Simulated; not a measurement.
GaN in space group P6_3mc (No. 186; Pearson symbol hP12) under volume change, DFT-LDA with PAW potentials, shape and atoms relaxed at each volume.

```tsv
V (Å³/atom)	E − E(relaxed) (meV/atom)	P (GPa)	gap on the k-mesh (eV)
10.058	66.9	23.42	2.63
10.390	28.1	14.33	2.42
10.721	6.7	6.59	2.21
11.053	0.0	0.00	2.01
11.384	[?]	[?]	[?]
11.716	22.7	-10.38	1.63
12.048	[?]	[?]	[?]
```

Problem. Some entries are withheld; supply them.

Solution. 
- 11.384, E − E(relaxed) (meV/atom): 6.0
- 11.384, P (GPa): -5.61
- 11.384, gap on the k-mesh (eV): 1.82
- 12.048, E − E(relaxed) (meV/atom): 48.5
- 12.048, P (GPa): -14.43
- 12.048, gap on the k-mesh (eV): 1.44

Problem. What does a third-order Birch–Murnaghan fit give for V₀, B₀ and B′?

Solution. V₀ = 11.05 Å³/atom, B₀ = 202 GPa, B′ = 4.4.

Problem. How does the gap respond to pressure near equilibrium?

Solution. dE_g/d ln V ≈ -6.6 eV, so dE_g/dP = −(dE_g/d ln V)/B₀ ≈ 32 meV/GPa (for the gap sampled on this mesh).

A made-up cell: these elements were put on the sites of a structure type. Its sites differ from those of the usual phase in this space group: another stacking or structure type. Symmetry was held in the LDA relaxation; phonons on a q-mesh show no instability. Spin–orbit coupling is left out wherever it is not named.

Potentials: the later of the program's two PAW sets.
